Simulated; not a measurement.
**W$_{2}$CS$_{2}$ as a free-standing sheet: computed properties**

W$_{2}$CS$_{2}$:
```
CELL_PARAMETERS angstrom
      3.26608     0.00000     0.00000
     -1.63304     2.82851     0.00000
      0.00000     0.00000    37.00000
ATOMIC_POSITIONS crystal
  S  0.33333 0.66667 0.42840
  W  0.66667 0.33333 0.47166
  C  0.00000 0.00000 0.50000
  W  0.33333 0.66667 0.52834
  S  0.66667 0.33333 0.57160
```
The layer is periodic in x and y and isolated along z.

Method: the unnamed program at the r²SCAN+D4 level (PAW). Lattice and atoms are relaxed at this level; other levels are named.

Structure:

| Item | Value |
|---|---|
| In-plane lattice | a = 3.266 Å |
| Distance between the outermost nuclei | 5.30 Å |

Electronic structure:

| Item | Value |
|---|---|
| Electronic character | metallic |
| Work function | 5.27 eV |
| Gap with spin–orbit coupling | none |

Charges:

| Property | Result |
|---|---|
| Bader charges | S -0.78, W +1.63, C -1.69 e |

Space group P-3m1 (M2XT2 MXene (fcc sites)-type). The layer was typed in or built on a layer type; whether it exists free-standing was not checked. The r²SCAN+D4 relaxation kept the symmetry of its start; its stability against distortions is not shown here. No spin polarisation was allowed. Spin–orbit coupling is left out wherever it is not named.

Potentials: the later of the program's two PAW sets.
